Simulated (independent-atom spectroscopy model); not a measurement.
# X-ray reflectivity of IrO₂ / LiF / SiC

Calculated: specular X-ray reflectivity by Parratt recursion with Névot-Croce roughness and Henke factors; no beam divergence or background; θ is the grazing angle of incidence, not 2θ. Photon energy 10000 eV; layers from the top.

```csv
layer,density (g/cm³),thickness (nm),roughness of its top (nm)
IrO₂,10.59,1.77,0.54
LiF,2.49,7.19,0.28
SiC,3.21,substrate,0.98
```

```csv
θ (°),log₁₀ R
0.1,-0.02
0.15,-0.03
0.2,-0.08
0.25,-1.21
0.3,-1.16
0.35,-1.24
0.4,-1.39
0.45,-1.56
0.5,-1.75
0.55,-1.91
0.6,-2.02
0.65,-2.11
0.7,-2.19
0.75,-2.28
0.8,-2.38
0.85,-2.50
0.9,-2.62
0.95,-2.74
1,-2.86
1.05,-2.96
1.1,-3.07
1.15,-3.17
1.2,-3.29
1.25,-3.41
1.3,-3.54
1.35,-3.68
1.4,-3.81
1.45,-3.95
1.5,-4.10
1.55,-4.24
1.6,-4.39
1.65,-4.54
1.7,-4.70
1.75,-4.86
1.8,-5.01
1.85,-5.14
1.9,-5.26
1.95,-5.35
2,-5.41
2.05,-5.44
2.1,-5.47
2.15,-5.48
2.2,-5.50
2.25,-5.51
2.3,-5.53
2.35,-5.55
2.4,-5.58
2.45,-5.61
2.5,-5.64
2.55,-5.68
2.6,-5.73
2.65,-5.78
2.7,-5.83
2.75,-5.88
2.8,-5.94
2.85,-6.00
2.9,-6.06
2.95,-6.13
3,-6.19
3.05,-6.26
```

The reflectivity stays below one half from 0.25° on. Away from its ends the grid shows 1 minimum deeper than 0.02 in log₁₀ R, and log₁₀ R is -6.3 at 3.05°.
